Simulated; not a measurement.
YN (rock salt)

```
YN
1.0
    0.00000     4.89567     4.89567
    2.44784     0.00000     2.44784
    2.44784     2.44784     0.00000
N Y
2 2
Direct
  0.00000   0.00000   0.00000
  0.50000   0.00000   0.00000
  0.25000   0.50000   0.50000
  0.75000   0.50000   0.50000
```

A phonon eigenvector at L = (0.5, 0.0, 0.0) is frozen into this cell: atom i moves by Q times the vector below, so Q is the largest atomic displacement, in Å. The cell is held. (q is in reciprocal vectors of the primitive cell; the cell shown is doubled to hold the pattern.)

| atom | x | y | z |
|---|---|---|---|
| Y3 | 0.577 | -0.577 | -0.577 |
| Y4 | -0.577 | 0.577 | 0.577 |

Atoms not listed stay in place.

Calculation: r2SCAN (plane waves to 500 eV, PAW, scalar-relativistic). k mesh 6×12×12 (Γ-centred), Fermi-Dirac smearing 0.05 eV. E stands for the smeared free energy. YN is run without spin polarisation. YN was relaxed with its symmetry unable to fall. The zero of ΔE is the undisplaced structure.

| Q (Å) | ΔE (meV/cell) |
|---|---|
| -0.180 | 1006 |
| -0.150 | 703 |
| -0.120 | 452 |
| -0.090 | 255 |
| -0.060 | withheld |
| -0.030 | 28 |
| 0.000 | 0 |
| 0.030 | 28 |
| 0.060 | withheld |
| 0.090 | 255 |
| 0.120 | 452 |
| 0.150 | 703 |
| 0.180 | 1006 |

Question: Fit an even polynomial form (powers 2, 4) to the given rows and predict ΔE at Q = -0.060.

Answer: Least squares on the 11 given rows: ΔE = (31650)·Q² + (-18600)·Q⁴, in meV/cell with Q in Å; root-mean-square residual 0.2 meV/cell. At -0.060 the fit gives 114 meV/cell; the calculation gives 114 meV/cell, the same to the digits shown. The quadratic term alone would give 114 meV/cell.

(For displaced atoms, the force is minus the slope of the energy, and its curvature is a force constant, which sets phonon frequencies.)
